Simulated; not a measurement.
What DFT gives for ThRh$_{3}$

```
Rh Th
1.0
     4.11899    0.00000    0.00000
     0.00000    4.11899    0.00000
     0.00000    0.00000    4.11899
Rh Th
3 1
Direct
  0.00000 0.50000 0.50000
  0.50000 0.00000 0.50000
  0.50000 0.50000 0.00000
  0.00000 0.00000 0.00000
```

Single point with r2SCAN, no spin polarisation. Cutoff 500 eV, PAW datasets, 6×6×6 Γ-centred k mesh, methfessel-paxton filling (width 0.0238 eV).

Task: What is the formation energy?

Result: -0.71 eV an atom against the elements' usual phases (free molecules for gases, crystals otherwise, with no correction for O₂ or N₂), so it is bound against them; other compounds may still compete. Relaxing would lower it.

Task: Is there a gap?

Result: It is a metal, with about 4.1 states/eV a cell as the mean within 0.25 eV of the Fermi level, mostly Rh d (67 %) and Th d (14 %).

Task: How is the charge shared?

Result: Bader charges in e: Th +1.70, Rh -0.57. In the mean Th gives up most and Rh takes most.

Task: Are the atoms at rest?

Result: The forces vanish by the symmetry of the sites.

Task: What does the stress say?

Result: The pressure is -1.9 GPa (compression positive), so with the atoms held at these fractions the cell would first shrink.

Task: What do density and ELF say about some of the short contacts?

Result: Rh–Rh at 2.91 Å: least valence density 0.27 e/Å³ and ELF 0.28 there. Rh–Th at 2.91 Å: least valence density 0.31 e/Å³ and ELF 0.20 there. These are pseudo-fields; inside the PAW spheres they differ from the all-electron ones.

Origin: a database entry at a rescaled volume.

Run time: the run behind this (4 atoms in its input) took 17 s on one thread (processor not recorded). The program was a development build.
